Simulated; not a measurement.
ReO3 (ReO3 type, space group No. 221) under volume change, the unnamed program at the LDA level (PAW), scaled uniformly.

```tsv
V (Å³/atom)	E − E(relaxed) (meV/atom)	P (GPa)
11.739	106.4	32.02
12.126	(withheld)	(withheld)
12.513	(withheld)	(withheld)
12.900	0.0	0.00
13.287	9.4	-7.58
13.674	35.7	-13.98
14.061	76.2	-19.39
```

What belongs in the gaps?


- 12.513, E − E(relaxed) (meV/atom): 10.5
- 12.513, P (GPa): 8.95
- 12.126, E − E(relaxed) (meV/atom): 44.6
- 12.126, P (GPa): 19.53

What does a third-order Birch–Murnaghan fit give for V₀, B₀ and B′?

V₀ = 12.90 Å³/atom, B₀ = 274 GPa, B′ = 4.5.

Space group Pm-3m (ReO3 type). The cell was relaxed with LDA under the symmetry of its start; of distortions, only those at the zone centre were tested. No spin polarisation was allowed. Spin–orbit coupling is left out wherever it is not named.

Potentials: the later of the program's two PAW sets.
